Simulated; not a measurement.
SrO:
```xyz
4
Lattice="4.1481 0.0000 0.0000 -2.0741 3.5924 0.0000 0.0000 0.0000 31.0000" Properties=species:S:1:pos:R:3 pbc="T T F"
Sr     0.0000     2.3949    14.2100
O      2.0741     1.1975    14.3339
O      0.0000     2.3949    16.6661
Sr     2.0741     1.1975    16.7900
```
Free-standing layer in the xy plane with vacuum along z and no interaction between images.

Relaxed with r²SCAN+D4. Special points in fractions of this cell's reciprocal vectors: Γ (0.000, 0.000, 0.000); M (0.500, 0.000, 0.000); K (0.333, 0.333, 0.000).

List the band energies nearest the valence-band maximum at these points for DFT-r²SCAN+D4 with PAW potentials.

In eV from the valence-band maximum; about four levels below and three above (degenerate sets whole), none deeper than 8.9 eV; … stands for higher levels left out; points with the same levels are listed once.

| k | below | above |
|---|---|---|
| Γ | -1.04 -1.04 -0.71 -0.70 | 2.44 2.96 … |
| M | -0.75 -0.67 -0.37 -0.20 | … |
| K | -0.71 -0.71 -0.37 0.00 | … |

Space group P-3m1. The layer was typed in or built on a layer type; whether it exists free-standing was not checked. Symmetry was held in the r²SCAN+D4 relaxation; whether a distortion lowers the energy is not shown. Scalar-relativistic: spin–orbit coupling is off unless named, which matters more the heavier the elements.

Potentials: the later of the program's two PAW sets.
